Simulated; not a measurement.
Field gradients at the nuclei in Si2Mo

The cell is a Materials Project structure (computed, not necessarily an observed phase), atoms as given.

```
Si Mo
1.0
    -1.60213    1.60213    3.90810
     1.60213   -1.60213    3.90810
     1.60213    1.60213   -3.90810
Si Mo
2 1
Cartesian
  0.0000 0.0000 5.1944
  0.0000 0.0000 2.6218
  0.0000 0.0000 0.0000
```

Sites (sets of like atoms) are named by element and the number of their first atom in this list.

Computed with an electronic-structure code: DFT, r2SCAN, plane waves and PAW, scalar-relativistic, 500 eV cutoff, Γ-centred 14×14×14 k-points, Fermi–Dirac smearing 0.05 eV.

V_zz is the principal component of the electric field gradient with the largest magnitude, η = (V_xx − V_yy)/V_zz and C_Q = eQV_zz/h.

⁹⁷Mo: I = 5/2, Q = 255.0 mb. Nuclear quadrupole moments: year-2017 set (Pyykkö).

Question: What field gradients does the calculation give at each kind of site?

Answer: 

```csv
site,atoms (order as listed),first shell,"V_xx, V_yy, V_zz (10²¹ V/m²)",η,C_Q (MHz)
Si,"1, 2","5 Si at 2.57–2.63 Å, 5 Mo at 2.61–2.62 Å","0.61, 0.61, -1.22",0.00,–
Mo,3,10 Si at 2.61–2.62 Å,"3.43, 3.43, -6.87",0.00,-42.3
```

An axis of threefold or higher order runs through Si and Mo, so V_zz lies along it and η is zero.

Si has no stable isotope with a ground-state quadrupole moment in the table, so no C_Q is given.

The run finds no gap above 0.1 eV (a metal, or nearly one), so the gradients can move by 10 % or more with the k-mesh. Without spin–orbit coupling (the program notes it for Mo) the gradients can shift by some per cent, and by up to a factor of two, as the program warns.

The run behind this (3 atoms in its input) took 32 s of wall time on one thread of Arm Neoverse V2, with a peak memory of 0.65 GiB. The command was `dft run input.yaml --threads 1 --pin off --max-ram 3072MiB --backend cpu --events-out ev --progress --plain --runs-dir out`. The host was shared, so the time is rough. The program was a development build.
